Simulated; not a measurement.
Input and command of a calculation (plane waves; scalar-relativistic PAW potentials unless the input names others):

```yaml
crystal:
  lattice:
    - [3.5652593037, 0.0, 0.0]
    - [-1.7826296518, 3.0876051281, 0.0]
    - [0.0, 0.0, 20.1265671525]
  atoms:
    - { symbol: "y", position: [0.3333333333, 0.6666666667, 0.388820525] }
    - { symbol: "Y", position: [0.6666666667, 0.3333333333, 0.888820525] }
    - { symbol: "Y", position: [0.6666666667, 0.3333333333, 0.611179475] }
    - { symbol: "Y", position: [0.3333333333, 0.6666666667, 0.111179475] }
    - { symbol: Mg, position: [0.3333333333, 0.6666666667, 0.75] }
    - { symbol: Mg, position: [0.6666666667, 0.3333333333, 0.25] }
    - { symbol: Al, position: [0.0, 0.0, 0.5] }
    - { symbol: Al, position: [0.0, 0.0, 0.0] }
basis:
  ecutwfc: 420
kpoints:
  mp_grid: { grid: [12, 12, 2] }
hamiltonian:
  xc: pbe
scf:
  occupations: { method: gaussian, width: 0.1 }
  max_iter: 50
output:
  forces: true
  eigenvalues: true
  stress: true
```

```bash
dft run input.yaml --threads 1 --pin off --max-ram 2560MiB --backend cpu --events-out ev --progress --plain --runs-dir out
```

Q: What will the program do with this input?

A: The program refuses it, because of an unknown element (crystal.atoms[0].symbol: "Y" → "y"). With the sound run's settings it is accepted.

Abridged log:
```
Error: YAML parse error: error: line 7 column 17: `y` is not an element symbol (H … Og, case-exact)
 --> <input>:7:17
  |
5 |     - [0.0, 0.0, 20.1265671525]
6 |   atoms:
7 |     - { symbol: "y", position: [0.3333333333, 0.6666666667, 0.388820525] }
  |                 ^ `y` is not an element symbol (H … Og, case-exact)
8 |     - { symbol: "Y", position: [0.6666666667, 0.3333333333, 0.888820525] }
9 |     - { symbol: "Y", position: [0.6666666667, 0.3333333333, 0.611179475] }
  |
```